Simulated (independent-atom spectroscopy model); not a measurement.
Angle-resolved photoemission from 1.6 nm TaN on SrTiO₃

Simulated: angle-resolved photoelectron peak ratio of a uniform film on a substrate, with effective attenuation lengths from TPP-2M inelastic mean free paths (nominal band gaps) corrected for elastic scattering by the single-scattering albedo, Dirac-Hartree-Slater cross sections, magic-angle geometry in the dipole approximation. Angles are from the surface normal. Film TaN (12.71 g/cm³) on SrTiO₃ (5.12 g/cm³), photon energy 5414.7 eV, peaks Ta 3d5/2 (film) and Ti 1s (substrate).

Attenuation lengths: 3.65 nm for the film peak in the film, 0.709 nm for the substrate peak in the film and 0.856 nm in the substrate.

The ratio is R = R∞·[1 − exp(−d/(L_f cos θ))]/exp(−d/(L_s cos θ)), with L_f and L_s the first two lengths and R∞ = 7.303 the ratio of the bulk signals, which holds the third.

```csv
emission angle (°),film/substrate ratio
0,24.8
10,26.0
20,30.1
30,39.3
40,60.6
45,82.2
50,121
55,200
```
